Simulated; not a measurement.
Band gap from LDA minus that from HSE06 (eV), each on its own relaxed cell (plane waves, PAW; no spin–orbit coupling, no Hubbard U), over 13 phases of the class «transition-metal oxides»: what sign and size do you expect?

Mean -1.56 eV, median -1.61 eV, mean absolute 1.56 eV; eight in ten lie between -1.76 and -1.34 eV, and 0 % are above zero.

Some cases that may be named, with their rank among the 13 from the lowest: HfO2, rutile -1.78 eV (rank 1); HfO2, fluorite -1.75 eV (rank 3); TiO2, anatase -1.63 eV (rank 6); BaHfO3, cubic perovskite -1.61 eV (rank 7); NbAgO3, cubic perovskite -1.32 eV (rank 12); Ag2O, Pn-3m (Ag on 4c, O on 2a) -1.00 eV (rank 13).

The phases are those computed here (of each formula those with measured values and the lowest at some level), not a balanced benchmark, and neither functional is the truth. Pairs that end in unlike spin orders or unlike minima (c/a over 6 % apart, 30 % for weakly bound crystals), magnets with 4f shells, solids of gases and phases set aside for tests are left out.

Built on a structure type that need not be the filed one of that space group: HfO2, rutile. Not the usual ambient phase: HfO2, rutile; HfO2, fluorite. Standing as an ambient phase not checked: NbAgO3, cubic perovskite. Unstable at this level: HfO2, fluorite with LDA; NbAgO3, cubic perovskite with LDA; Ag2O, Pn-3m (Ag on 4c, O on 2a) with LDA. All cells were relaxed under the symmetry of their starts (and spin orders); stability against distortions was not tested throughout. Named crystals with no word on spin ran without spin polarisation. Scalar-relativistic: spin–orbit coupling is off unless named, which matters more the heavier the elements.

Potentials: the later of the program's two PAW sets.

The program is a plane-wave DFT code.
